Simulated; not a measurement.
TiCo:
```cif
data_CoTi
_chemical_formula_sum 'Ti1 Co1'
_space_group_name_H-M_alt 'P 1'
_space_group_IT_number 1
_cell_length_a 2.98560
_cell_length_b 2.98560
_cell_length_c 2.98560
_cell_angle_alpha 90.000
_cell_angle_beta 90.000
_cell_angle_gamma 90.000
loop_
_space_group_symop_operation_xyz
  'x, y, z'
loop_
_atom_site_label
_atom_site_type_symbol
_atom_site_fract_x
_atom_site_fract_y
_atom_site_fract_z
_atom_site_occupancy
Ti1 Ti 0.00000 0.00000 0.00000 1
Co1 Co 0.50000 0.50000 0.50000 1
```
The run started spin-polarised and ended ferromagnetic.

Relaxed with PBE.

Problem. Which orbitals make up the states near the Fermi level in PBE in a plane-wave PAW code?

Solution. Within 0.5 eV of the Fermi level: Ti 3d 53 %, Co 3d 37 %, outside the projected shells 5 %. Projections are on Löwdin-orthogonalised atomic valence shells; empty p or d shells of many metals are not among them.

Problem. Tabulate the density of states.

Solution. States/eV per cell of 2 atoms, in 0.25 eV bins, energy from the Fermi level.

```csv
E (eV),total,Co 3d,Ti 3d,Ti 4s
-7.85,0.00,0.00,0.00,0.00
-7.60,0.04,0.00,0.00,0.02
-7.35,0.09,0.00,0.00,0.05
-7.10,0.12,0.00,0.00,0.07
-6.85,0.15,0.00,0.00,0.08
-6.60,0.17,0.00,0.00,0.09
-6.35,0.20,0.00,0.00,0.10
-6.10,0.23,0.00,0.01,0.12
-5.85,0.26,0.01,0.01,0.13
-5.60,0.30,0.01,0.01,0.14
-5.35,0.34,0.02,0.02,0.15
-5.10,0.40,0.03,0.03,0.16
-4.85,0.49,0.05,0.06,0.17
-4.60,0.85,0.18,0.18,0.18
-4.35,1.14,0.30,0.27,0.16
-4.10,1.35,0.41,0.43,0.12
-3.85,1.54,0.76,0.45,0.11
-3.60,3.02,1.65,0.78,0.39
-3.35,2.62,1.55,0.67,0.25
-3.10,2.94,1.86,0.74,0.16
-2.85,3.48,2.46,0.79,0.08
-2.60,3.33,2.57,0.63,0.03
-2.35,4.87,3.81,0.87,0.02
-2.10,6.35,4.90,1.16,0.06
-1.85,4.58,3.42,0.84,0.09
-1.60,4.14,2.93,0.81,0.13
-1.35,2.74,1.84,0.55,0.13
-1.10,1.75,1.22,0.30,0.06
-0.85,1.05,0.52,0.31,0.05
-0.60,1.04,0.40,0.41,0.06
-0.35,1.15,0.35,0.59,0.06
-0.10,1.43,0.37,0.85,0.06
0.15,2.36,0.93,1.26,0.03
0.40,4.48,1.87,2.31,0.04
0.65,3.21,1.09,1.86,0.03
0.90,3.71,0.89,2.53,0.03
1.15,3.63,0.83,2.56,0.03
1.40,2.52,0.30,2.08,0.03
1.65,1.83,0.21,1.52,0.03
1.90,1.51,0.19,1.22,0.03
2.15,1.95,0.26,1.58,0.04
2.40,5.03,0.62,4.27,0.05
2.65,2.56,0.35,2.06,0.04
2.90,0.95,0.08,0.73,0.04
3.15,0.55,0.05,0.38,0.04
3.40,0.41,0.04,0.21,0.04
3.65,0.49,0.03,0.25,0.06
3.90,1.17,0.03,0.61,0.29
4.15,1.01,0.03,0.44,0.24
4.40,0.84,0.03,0.31,0.18
4.65,0.74,0.03,0.23,0.14
```

Space group Pm-3m (CsCl type). The cell was relaxed with PBE under the symmetry of its start. The final state is ferromagnetic, chosen from 3 collinear starts compared on coarse meshes (ties went to the first, and starts can fall back to one state), not a proven ground state.

Potentials: the later of the program's two PAW sets.
